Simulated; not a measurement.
MoSe2:
```
CELL_PARAMETERS angstrom
      3.30732     0.00000     0.00000
     -1.65366     2.86422     0.00000
      0.00000     0.00000    13.16509
ATOMIC_POSITIONS crystal
  Mo 0.66667 0.33333 0.75000
  Mo 0.33333 0.66667 0.25000
  Se 0.33333 0.66667 0.87570
  Se 0.66667 0.33333 0.12430
  Se 0.66667 0.33333 0.37570
  Se 0.33333 0.66667 0.62430
```

Relaxed with the unnamed program at the r²SCAN+D4 level (PAW). Indices refer to the conventional cell of P6_3/mmc, a = 3.307 Å, b = 3.307 Å, c = 13.165 Å, α = 90.00°, β = 90.00°, γ = 120.00°.

**Question.** Simulate the powder diffraction pattern (neutron, λ = 1.5401 Å; lines above 1 %) up to 2θ = 90°.

**Answer.** Simulated powder pattern, neutron, λ = 1.5401 Å (kinematic, ideal powder, no thermal factors, coherent scattering alone; the 30 strongest lines at most, above 1 %, up to 2θ = 90°):

| 2θ (°) | d (Å) | I/Imax (%) | hkl |
|---|---|---|---|
| 13.44 | 6.583 | 21 | (0002) |
| 27.06 | 3.291 | 11 | (0004) |
| 31.19 | 2.864 | 36 | (1 0 -1 0) |
| 31.94 | 2.799 | 8.3 | (1 0 -1 1) |
| 34.10 | 2.626 | 5.2 | (1 0 -1 2) |
| 37.45 | 2.399 | 100 | (1 0 -1 3) |
| 41.09 | 2.194 | 2.9 | (0006) |
| 41.76 | 2.161 | 7.1 | (1 0 -1 4) |
| 46.81 | 1.938 | 64 | (1 0 -1 5) |
| 52.48 | 1.742 | 2.9 | (1 0 -1 6) |
| 55.51 | 1.654 | 53 | (1 1 -2 0) |
| 55.80 | 1.646 | 17 | (0008) |
| 57.39 | 1.604 | 8.5 | (1 1 -2 2) |
| 58.66 | 1.572 | 3.4 | (1 0 -1 7) |
| 62.82 | 1.478 | 15 | (1 1 -2 4) |
| 65.05 | 1.432 | 10 | (2 0 -2 0) |
| 65.32 | 1.427 | 21 | (1 0 -1 8) |
| 65.49 | 1.424 | 2.4 | (2 0 -2 1) |
| 66.77 | 1.399 | 1.7 | (2 0 -2 2) |
| 68.89 | 1.361 | 37 | (2 0 -2 3) |
| 71.34 | 1.321 | 7.3 | (1 1 -2 6) |
| 71.80 | 1.313 | 3.0 | (2 0 -2 4) |
| 72.47 | 1.303 | 1.8 | (1 0 -1 9) |
| 75.48 | 1.258 | 32 | (2 0 -2 5) |
| 79.90 | 1.199 | 1.6 | (2 0 -2 6) |
| 80.14 | 1.196 | 1.1 | (1 0 -1 10) |
| 82.62 | 1.166 | 62 | (1 1 -2 8) |
| 85.04 | 1.139 | 2.1 | (2 0 -2 7) |
| 88.43 | 1.104 | 29 | (1 0 -1 11) |
| 89.16 | 1.097 | 1.6 | (0 0 0 12) |

The r²SCAN+D4 relaxation kept the symmetry of its start; of distortions, only those at the zone centre were tested. No spin polarisation was allowed.

Potentials: the earlier of the program's two PAW sets.
